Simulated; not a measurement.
C (space group P6/mmm)

```yaml
crystal:
  lattice:
    - [2.45535, 0.00000, 0.00000]
    - [-1.22768, 2.12640, 0.00000]
    - [0.00000, 0.00000, 19.99657]
  atoms:
    - { symbol: C, position: [0.66667, 0.33333, 0.00000] }
    - { symbol: C, position: [0.33333, 0.66667, 0.00000] }
```

The slice is a (0001) plane (indices of the conventional cell) through the point (0.667, 0.333, 0.000) (fractional), spanned by u = [110] and v = [1 -1 0] in vectors of this cell: u (2.46 Å) and v (4.25 Å, at 90° to u). It covers one period; positions are fractions (u, v).

All values below come from r2SCAN+rVV10 (plane waves to 500 eV, PAW, scalar-relativistic). k mesh 15×15×2. Inside the PAW spheres the values are not all-electron values, and peaks at nuclei hang on which shells count as valence. C was relaxed with its symmetry unable to fall. This is graphene: a single flat layer, repeated every 20 Å with vacuum between the layers.

### Question
The ELF has a maximum in the middle third of the C–C line. Where, and how high?

### Answer
0.94, 0.7 Å from C.

### Question
What is the valence density on the shortest C–C line in this plane (1.42 Å), at its midpoint?

### Answer
2.07 e/Å³.

### Question
Predict the map of the electrostatic potential energy of an electron, from the cell's mean on the slice.

### Answer
```
|xxxxx  :----:  xxxx|
|xxxxx :+****+: xxxx|
|xxxx  =*%%%%*=  xxx|
|xxx  :*%@@@@%*:  xx|
|     =*%@@@@%*=    |
|     =*%@@@@%*=    |
|xxx  .+#%@@%#+.  xx|
|xxxx  -*#%%#*-  xxx|
|xxxxx .=++++=. xxxx|
|xxxxx  ......  xxxx|
|xxxxx          xxxx|
|xxxxx   xxxx   xxxx|
|xxxx   xxxxxx   xxx|
|xxxx  xxxxxxxx  xxx|
|xx   xxxxxxxxxx   x|
|     xxxxxxxxxx    |
|---. xxxxxxxxxx .--|
|**+-  xxxxxxxx  -+*|
|%%#+:  xxxxxx  :+#%|
|@@%#=   xxxx   =#%@|
|@@@#+:        :+#@@|
|@@@#+:        :+#@@|
|@@%*-  xxxxxx  -*%@|
|%%#+. xxxxxxxx .+#%|
|+++-  xxxxxxxx  -++|
|...  xxxxxxxxxx  ..|
|     xxxxxxxxxx    |
|xxx   xxxxxxxx   xx|
|xxxx  xxxxxxxx  xxx|
|xxxxx  xxxxxx  xxxx|
|xxxxx    xx    xxxx|
|xxxxx          xxxx|
```
Scale: ten equal steps from -11.00 (start of ' ') to -2.65 (end of '@'), in the order ' .:-=+*#%@'. Values: electrostatic potential energy of an electron, from the cell's mean, in eV. The map has 19 points along u (one character each, u = 0 at the left) and 32 along v (v = 0 in the bottom row). Points within 0.6 Å of a nucleus are blanked (x), as the pseudised field means little there. Values under -11 eV are set to -11. The zero, the cell's mean, hangs on the PAW cores and on the thickness of the vacuum.
